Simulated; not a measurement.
BP:
```cif
data_B3P3
_chemical_formula_sum 'B3 P3'
_space_group_name_H-M_alt 'P6422'
_space_group_IT_number 181
_space_group_name_Hall 'P 64 2 (0 0 2)'
_cell_length_a 3.27650
_cell_length_b 3.27650
_cell_length_c 7.00477
_cell_angle_alpha 90.000
_cell_angle_beta 90.000
_cell_angle_gamma 120.000
loop_
_atom_site_label
_atom_site_type_symbol
_atom_site_symmetry_multiplicity
_atom_site_Wyckoff_symbol
_atom_site_fract_x
_atom_site_fract_y
_atom_site_fract_z
_atom_site_occupancy
B1 B 3 c 0.50000 0.00000 0.00000 1
P1 P 3 d 0.50000 0.00000 0.50000 1
```

Relaxed at zero pressure with plane-wave PAW r²SCAN.

Q: The volume is lowered by 9 % and shape and atoms relax at that volume. What pressure results, and how do the axes share the change?

A: 20.1 GPa; a -3.0 %, b -3.0 %, c -3.2 %; the energy rises by 57 meV/atom.

Q: The gap sampled on the k-mesh is 0.23 eV before. And after?

A: 0.00 eV.

Q: Give the new structure.

A: 
Space group P6₄22 (No. 181); a = 3.1773 Å, b = 3.1773 Å, c = 6.7786 Å, α = 90.00°, β = 90.00°, γ = 120.00°

```tsv
atom	site	symmetry	x	y	z
B	3c	222	0.5000	0.0000	0.0000
P	3d	222	0.5000	0.0000	0.5000
```

The phase is kept; no other phase was compared at this pressure.

Space group P6_422. The start of the workflow was typed in or built on a structure type; neither database checked (COD, Materials Project) lists it. It is not the phase usual at ambient conditions (space group No. 216). The r²SCAN relaxation kept the symmetry of its start; its stability against distortions is not shown here.

Potentials: the earlier of the program's two PAW sets. The files were generated under PBE; for other functionals the program regenerates the frozen cores, and for LDA and PBEsol the local potential too.
